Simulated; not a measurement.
AlRh (CsCl type, Pm-3m), a = 2.977 Å, b = 2.977 Å, c = 2.977 Å, α = 90.00°, β = 90.00°, γ = 90.00°.

Relaxed with r²SCAN.

**Question.** Decompose the optical modes at the zone centre into irreducible representations, and say which are infrared and Raman allowed.

**Answer.** Point group m-3m: Γ_opt = T1u. Infrared: T1u. Raman: none.

**Question.** Assign frequencies (DFPT, plane-wave PAW r²SCAN).

**Answer.** T1u 290 cm⁻¹.

The workflow started from a Materials Project entry (that database holds measured and hypothetical structures alike); the Crystallography Open Database copy checked does not list it. With Al and Rh taken as one species the cell has the higher symmetry Im-3m, so it may be an ordered model of a mixed-site phase. Its standing as an ambient phase is unchecked. The cell was relaxed with r²SCAN under the symmetry of its start; of distortions, only those at the zone centre were tested. No spin polarisation was allowed. As this level gives no gap, phonon frequencies hold no LO–TO term and depend on the k-mesh and smearing (Fermi–Dirac, 0.1 eV here).

Potentials: the later of the program's two PAW sets.
